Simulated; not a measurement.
LiNbSe$_{2}$:
```xyz
8
Lattice="3.4744 0.0000 0.0000 -1.7372 3.0089 0.0000 0.0000 0.0000 13.2456" Properties=species:S:1:pos:R:3 pbc="T T T"
Se     0.0000     2.0060     8.2690
Nb     0.0000     0.0000     9.9342
Se     0.0000     2.0060    11.5994
Li     0.0000     0.0000     0.0000
Se     1.7372     1.0030     1.6462
Nb     0.0000     0.0000     3.3114
Se     1.7372     1.0030     4.9766
Li     0.0000     0.0000     6.6228
```

PBE+D3(BJ) in a plane-wave PAW code gives a gap of 0.61 eV without spin–orbit coupling, maximum at Γ, minimum on the K–Γ line, 45 % of the way from K.

What happens when spin–orbit coupling is switched on?

The gap decreases by 0.01 eV, to 0.60 eV; maximum at Γ, minimum on the K–Γ line, 45 % of the way from K.

Give the electron effective mass with spin–orbit coupling.

0.40, 0.52, 0.63 mₑ (principal values).

Give the hole effective mass with spin–orbit coupling.

0.60, 0.60, 0.77 mₑ (principal values).

Space group P6_3/mmc. The cell is a constructed one: a structure type filled with these elements; the Crystallography Open Database copy checked does not list it. Whether it is the stable phase at ambient conditions was not checked. Symmetry was held in the PBE+D3(BJ) relaxation; of distortions, only those at the zone centre were tested. No spin polarisation was allowed.

Potentials: the later of the program's two PAW sets.
